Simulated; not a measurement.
Data:

SiC:
```cif
data_CSi
_chemical_formula_sum 'C1 Si1'
_space_group_name_H-M_alt 'P 1'
_space_group_IT_number 1
_cell_length_a 2.85198
_cell_length_b 2.85198
_cell_length_c 2.85198
_cell_angle_alpha 60.000
_cell_angle_beta 60.000
_cell_angle_gamma 60.000
loop_
_space_group_symop_operation_xyz
  'x, y, z'
loop_
_atom_site_label
_atom_site_type_symbol
_atom_site_fract_x
_atom_site_fract_y
_atom_site_fract_z
_atom_site_occupancy
C1 C 0.00000 0.00000 0.00000 1
Si1 Si 0.50000 0.50000 0.50000 1
```

This is the PBEsol-relaxed structure.

Question: All from PBEsol in a plane-wave PAW code, unless another level is named. Give the electronic character.

Answer: metallic (no gap).

Question: Next, the formation energy from the elements (no fitted shifts)?

Answer: 0.39 eV/atom.

Question: What about the density of states at the Fermi level?

Answer: 0.18 states/eV per atom (mean over ±0.08 eV).

Space group Fm-3m (rock salt). This is a known high-pressure phase of the composition, computed here at zero pressure and temperature. The PBEsol relaxation kept the symmetry of its start; its stability against distortions is not shown here. Its formation energy is positive at this level, so the cell may be metastable or incomplete. The references are the lowest solids computed at this level, not always the standard phases.

Potentials: the later of the program's two PAW sets.
